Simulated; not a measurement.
Zn$_{2}$GeO$_{4}$ (spinel, Fd-3m) under volume change, DFT-r²SCAN with PAW potentials, atoms relaxed at each volume in a fixed cubic cell.

```json
[
 {"V (Å³/atom)": "9.390", "E − E(relaxed) (meV/atom)": "[?]", "P (GPa)": "[?]", "gap on the k-mesh (eV)": "[?]"},
 {"V (Å³/atom)": "9.699", "E − E(relaxed) (meV/atom)": "[?]", "P (GPa)": "[?]", "gap on the k-mesh (eV)": "[?]"},
 {"V (Å³/atom)": "10.009", "E − E(relaxed) (meV/atom)": "6.0", "P (GPa)": "6.39", "gap on the k-mesh (eV)": "2.40"},
 {"V (Å³/atom)": "10.318", "E − E(relaxed) (meV/atom)": "0.0", "P (GPa)": "0.01", "gap on the k-mesh (eV)": "2.20"},
 {"V (Å³/atom)": "10.628", "E − E(relaxed) (meV/atom)": "5.3", "P (GPa)": "-5.38", "gap on the k-mesh (eV)": "2.02"},
 {"V (Å³/atom)": "10.938", "E − E(relaxed) (meV/atom)": "20.3", "P (GPa)": "-9.96", "gap on the k-mesh (eV)": "1.84"},
 {"V (Å³/atom)": "11.247", "E − E(relaxed) (meV/atom)": "43.4", "P (GPa)": "-13.82", "gap on the k-mesh (eV)": "1.68"}
]
```

Q: Complete the blanks.

A: 
- 9.699, E − E(relaxed) (meV/atom): 25.4
- 9.699, P (GPa): 13.90
- 9.699, gap on the k-mesh (eV): 2.60
- 9.390, E − E(relaxed) (meV/atom): 60.6
- 9.390, P (GPa): 22.75
- 9.390, gap on the k-mesh (eV): 2.81

Q: What does a third-order Birch–Murnaghan fit give for V₀, B₀ and B′?

A: V₀ = 10.32 Å³/atom, B₀ = 195 GPa, B′ = 4.5.

Q: How does the gap respond to pressure near equilibrium?

A: dE_g/d ln V ≈ -6.3 eV, so dE_g/dP = −(dE_g/d ln V)/B₀ ≈ 32 meV/GPa (for the gap sampled on this mesh).

A made-up cell: these elements were put on the sites of a structure type; neither database checked (COD, Materials Project) lists it. COD files the formula under space group No. 95, 148. Its standing as an ambient phase is unchecked. Symmetry was held in the r²SCAN relaxation; its stability against distortions is not shown here. Spin–orbit coupling is left out wherever it is not named.

Potentials: the earlier of the program's two PAW sets. The files were generated under PBE; for other functionals the program regenerates the frozen cores, and for LDA and PBEsol the local potential too.
